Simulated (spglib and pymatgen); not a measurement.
Ga₂Cu structure problem

A powder of Ga₂Cu is tetragonal.

Simulated powder pattern, Cu Kα, λ = 1.54184 Å (kinematic, ideal powder, no thermal factors, no anomalous dispersion; the 18 strongest lines at most, above 1 %, up to 2θ = 90°):

```json
[
 {"2θ (°)": "15.27", "I/Imax (%)": "14"},
 {"2θ (°)": "30.81", "I/Imax (%)": "7.2"},
 {"2θ (°)": "31.97", "I/Imax (%)": "19"},
 {"2θ (°)": "35.61", "I/Imax (%)": "48"},
 {"2θ (°)": "45.00", "I/Imax (%)": "100"},
 {"2θ (°)": "45.84", "I/Imax (%)": "54"},
 {"2θ (°)": "46.97", "I/Imax (%)": "13"},
 {"2θ (°)": "48.60", "I/Imax (%)": "2.7"},
 {"2θ (°)": "56.26", "I/Imax (%)": "5.3"},
 {"2θ (°)": "64.20", "I/Imax (%)": "5.4"},
 {"2θ (°)": "66.84", "I/Imax (%)": "16"},
 {"2θ (°)": "67.73", "I/Imax (%)": "17"},
 {"2θ (°)": "75.40", "I/Imax (%)": "2.2"},
 {"2θ (°)": "76.02", "I/Imax (%)": "3.1"},
 {"2θ (°)": "78.09", "I/Imax (%)": "8.5"},
 {"2θ (°)": "82.42", "I/Imax (%)": "10"},
 {"2θ (°)": "84.23", "I/Imax (%)": "29"},
 {"2θ (°)": "85.66", "I/Imax (%)": "8.4"}
]
```

Task: What lattice and cell parameters give these lines?

Result: Centring P, a = b = 2.799 Å, c = 5.803 Å, α = β = γ = 90.00°. Lines: 15.27° (001), 30.81° (002), 31.97° (100), 35.61° (101), 45.00° (102), 45.84° (110), 46.97° (003), 48.60° (111), 56.26° (112), 64.20° (004), 66.84° (200), 67.73° (113), 75.40° (202), 76.02° (210), 78.09° (211), 82.42° (114), 84.23° (212), 85.66° (203). The structure behind the pattern has space group P4/mmm (No. 123); the lines alone need not fix it.

Structure: Materials Project mp-11359, relaxed with DFT. (spglib and pymatgen; tolerance 0.01 Å.)
